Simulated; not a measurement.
BaSn2:
```cif
data_BaSn2
_chemical_formula_sum 'Ba1 Sn2'
_space_group_name_H-M_alt 'P-3m1'
_space_group_IT_number 164
_space_group_name_Hall '-P 3 2"'
_cell_length_a 4.75444
_cell_length_b 4.75444
_cell_length_c 5.57923
_cell_angle_alpha 90.000
_cell_angle_beta 90.000
_cell_angle_gamma 120.000
loop_
_atom_site_label
_atom_site_type_symbol
_atom_site_symmetry_multiplicity
_atom_site_Wyckoff_symbol
_atom_site_fract_x
_atom_site_fract_y
_atom_site_fract_z
_atom_site_occupancy
Ba1 Ba 1 b 0.00000 0.00000 0.50000 1
Sn1 Sn 2 d 0.33333 0.66667 0.10479 1
```

Relaxed at zero pressure with plane-wave PAW PBE.

### Question
The volume is raised by 3 % and shape and atoms relax at that volume. What pressure results, and how do the axes share the change?

### Answer
-0.9 GPa; a 0.7 %, b 0.7 %, c 1.5 %; the energy rises by 3 meV/atom.

### Question
Give the new structure.

### Answer

Space group P-3m1 (No. 164); a = b = 4.7890 Å, c = 5.6641 Å, α = β = 90.00°, γ = 120.00°

| atom | site | symmetry | x | y | z |
|---|---|---|---|---|---|
| Ba | 1b | -3m. | 0.0000 | 0.0000 | 0.5000 |
| Sn | 2d | 3m. | 0.3333 | 0.6667 | 0.1039 |

The phase is kept; no other phase was compared at this pressure.

The workflow started from an entry of the Crystallography Open Database (COD, 293 K). Its standing as an ambient phase is unchecked. The PBE relaxation kept the symmetry of its start; whether a distortion lowers the energy is not shown. Axis ratios of metals converge slowly with the k-mesh, so a and c are less sure than the volume. Scalar-relativistic: spin–orbit coupling is off unless named, which matters more the heavier the elements.

Potentials: the later of the program's two PAW sets.
